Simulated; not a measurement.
## CaPt2, a known structure type with other elements, at an estimated volume

```
Ca Pt
1.0
     0.00000    2.95965    2.95965
     2.95965    0.00000    2.95965
     2.95965    2.95965    0.00000
Ca Pt
1 2
Direct
  0.00000 0.00000 0.00000
  0.25000 0.25000 0.25000
  0.75000 0.75000 0.75000
```

Level: PBE, no spin polarisation; 420 eV; 10×10×10 Γ-centred mesh; fermi-dirac occupations (width 0.1 eV); the program, fixed geometry.

Which element gives electrons and which takes them?

Bader charges in e: Ca +1.10, Pt -0.55. In the mean Ca gives up most and Pt takes most.

Is it stable against the elements?

0.41 eV an atom against the elements' usual phases (free molecules for gases, crystals otherwise, with no correction for O₂ or N₂), so at this geometry it isn't bound against them. Relaxing would lower it.

Is the cell too large or too small?

The pressure is 30.6 GPa (compression positive), so with the atoms held at these fractions the cell would first expand.

Is there a gap?

It is a metal, with about 1.4 states/eV a cell as the mean within 0.25 eV of the Fermi level, mostly Pt d (55 %) and Pt s (24 %).

Origin: a known structure type with other elements, at an estimated volume, so it need not be a known compound. Caveats: atoms or cell far from equilibrium.

Timing: the run behind this (3 atoms in its input) took 16 s on one thread (processor not recorded). The program was a development build.
